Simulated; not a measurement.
# Sr, first-principles data

Sr:
Space group Im-3m (No. 229); a = b = c = 4.572 Å, α = β = γ = 90.00°

| atom | site | symmetry | x | y | z |
|---|---|---|---|---|---|
| Sr | 2a | m-3m | 0.0000 | 0.0000 | 0.0000 |
(The calculation used a cell of 1 atom; values per cell refer to that cell.)

Space group Im-3m (No. 229), bcc (W type); conventional cell a = b = c = 4.572 Å, α = β = γ = 90.00°.

Method: the unnamed program at the LDA level (PAW). The cell and atoms are relaxed at this level. Other levels are named where they apply.

### Cell and energy

```json
{
 "volume_per_atom": "47.77 Å³",
 "density": "3.05 g/cm³"
}
```

### Electronic structure

```json
{
  "electronic_character": "metallic (no gap)",
  "Density of states at the Fermi level": "0.86 states/eV per atom (mean over ±0.08 eV)"
}
```

### Mechanics

```json
{
 "Bulk modulus (Birch–Murnaghan fit)": "14.2 GPa",
 "Pressure derivative B′": "3.1",
 "Elastic constants (relaxed ions, GPa)": "C11 = 16.6, C12 = 12.3, C44 = 16.0",
 "mechanical_stability": "stable (all eigenvalues of C positive)",
 "hill_bulk_and_shear_moduli": "13.7 and 7.5 GPa",
 "Young's modulus": "19.0 GPa",
 "Poisson's ratio": "0.27",
 "debye_temperature_from_the_elastic_constants": "143 K"
}
```

This is a known high-temperature phase of the composition, computed here at zero pressure and temperature. Symmetry was held in the LDA relaxation; whether a distortion lowers the energy is not shown. The volume lies over 15 % below that of the usual cell of this phase: another minimum, or an error of the functional. As this level gives no gap, shear constants depend on the k-mesh and smearing (Fermi–Dirac, 0.1 eV here). Spin–orbit coupling is left out wherever it is not named.

Potentials: the earlier of the program's two PAW sets. The files were generated under PBE; for other functionals the program regenerates the frozen cores, and for LDA and PBEsol the local potential too.
